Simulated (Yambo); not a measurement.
Absorption of a free-standing BN monolayer (symmetry P-6m2, slab cell 13.0 Å high) under biaxial strain of +3 % in the plane with and without the electron-hole interaction (Yambo, PBEsol bands; 30×30×1 mesh, 2 valence and 3 conduction bands, static screening with 17 bands and a 4 Ry block, scissor 2.55 eV, Tamm-Dancoff, stochastic integration of W near q = 0; field along x).

```
E (eV)  Im α, BSE (Å)  Im α, independent quasiparticles (Å)
------  -------------  ------------------------------------
4.00             0.16                                  0.01
4.10             0.20                                  0.01
4.20             0.25                                  0.01
4.30             0.33                                  0.01
4.40             0.46                                  0.01
4.50             0.66                                  0.02
4.60             1.04                                  0.02
4.70             1.88                                  0.02
4.80             4.11                                  0.02
4.90             10.7                                  0.02
5.00             11.5                                  0.02
5.10             4.51                                  0.02
5.20             2.06                                  0.02
5.30             1.20                                  0.03
5.40             0.86                                  0.03
5.50             0.77                                  0.03
5.60             0.95                                  0.03
5.70             1.76                                  0.04
5.80             3.38                                  0.04
5.90             1.98                                  0.05
6.00             1.21                                  0.05
6.10             0.96                                  0.06
6.20             0.58                                  0.07
6.30             0.46                                  0.08
6.40             0.36                                  0.10
6.50             0.25                                  0.12
6.60             0.20                                  0.16
6.70             0.17                                  0.21
6.80             0.16                                  0.32
6.90             0.18                                  0.57
7.00             0.17                                  1.12
7.10             0.19                                  1.54
7.20             0.32                                  1.63
7.30             0.52                                  2.19
7.40             0.38                                  2.03
7.50             0.23                                  1.79
7.60             0.16                                  2.32
7.70             0.16                                  3.50
7.80             0.15                                  2.73
7.90             0.15                                  3.21
8.00             0.15                                  3.48
8.10             0.14                                  3.12
8.20             0.14                                  2.73
8.30             0.14                                  2.23
8.40             0.14                                  1.76
8.50             0.12                                  1.44
8.60             0.13                                  1.18
8.70             0.13                                  1.45
8.80             0.12                                  1.18
8.90             0.12                                  1.10
9.00             0.11                                  1.08
9.10             0.09                                  0.88
9.20             0.10                                  0.73
9.30             0.11                                  0.66
9.40             0.12                                  0.57
9.50             0.12                                  0.76
9.60             0.10                                  0.70
9.70             0.09                                  0.59
9.80             0.10                                  0.49
9.90             0.11                                  0.46
10.00            0.12                                  0.41
10.10            0.11                                  0.39
10.20            0.11                                  0.36
10.30            0.12                                  0.32
10.40            0.12                                  0.38
10.50            0.15                                  0.44
10.60            0.23                                  0.34
10.70            0.28                                  0.22
10.80            0.28                                  0.23
10.90            0.17                                  0.25
```

The scissor comes from a G0W0 run whose convergence isn't established. Broadening 0.1 eV. The band window holds all transitions up to 12.3 eV. Fine structure above the onset can come from the mesh.

Geometry strained from the cell relaxed with PBEsol, atoms relaxed again; primitive cell a = b = 2.5802 Å, c = 13.0000 Å, α = β = 90.00°, γ = 120.00°.
